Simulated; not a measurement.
Input:

NaCl:
Space group Pm-3m (No. 221); a = b = c = 3.4821 Å, α = β = γ = 90.00°

```tsv
atom	site	symmetry	x	y	z
Na	1a	m-3m	0.0000	0.0000	0.0000
Cl	1b	m-3m	0.5000	0.5000	0.5000
```

This is the HSE06-relaxed structure.

**Question.** All from DFT-HSE06 with PAW potentials, unless another level is named. Give the band gap.

**Answer.** 5.36 eV (indirect).

**Question.** Predict the smallest direct gap on the standard path.

**Answer.** 5.90 eV.

**Question.** And the valence-band maximum?

**Answer.** at M.

**Question.** Give the conduction-band minimum.

**Answer.** at Γ.

This is a known high-pressure phase of the composition, computed here at zero pressure and temperature. Symmetry was held in the HSE06 relaxation; whether a distortion lowers the energy is not shown. The hybrid was solved on a coarse mesh, the path and, where they were found, the r²SCAN edge points; its band edges are the extreme levels among these.

Potentials: the later of the program's two PAW sets.
